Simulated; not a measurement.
Relaxed-ion elastic tensor of ZrC (CsCl type, Pm-3m) in GPa (Voigt order), DFT-PBEsol with PAW potentials; density 7.09 g/cm³, 12.08 Å³ per atom.

```json
[
 {"": "1", "1": "122", "2": "250", "3": "250", "4": "0.0", "5": "0.0", "6": "0.0"},
 {"": "2", "1": "250", "2": "122", "3": "250", "4": "0.0", "5": "0.0", "6": "0.0"},
 {"": "3", "1": "250", "2": "250", "3": "122", "4": "0.0", "5": "0.0", "6": "0.0"},
 {"": "4", "1": "0.0", "2": "0.0", "3": "0.0", "4": "-202", "5": "0.0", "6": "0.0"},
 {"": "5", "1": "0.0", "2": "0.0", "3": "0.0", "4": "0.0", "5": "-202", "6": "0.0"},
 {"": "6", "1": "0.0", "2": "0.0", "3": "0.0", "4": "0.0", "5": "0.0", "6": "-202"}
]
```

Is the crystal mechanically stable?

No: the smallest eigenvalue of C is -202 GPa.

A made-up cell: these elements were put on the sites of a structure type; neither database checked (COD, Materials Project) lists it. It is not the phase usual at ambient conditions (space group No. 225). The cell was relaxed with PBEsol under the symmetry of its start. At this level the phase is mechanically unstable. The run is not spin-polarised. As this level gives no gap, shear constants depend on the k-mesh and smearing (Fermi–Dirac, 0.1 eV here).

Potentials: the earlier of the program's two PAW sets. The files were generated under PBE; for other functionals the program regenerates the frozen cores, and for LDA and PBEsol the local potential too.
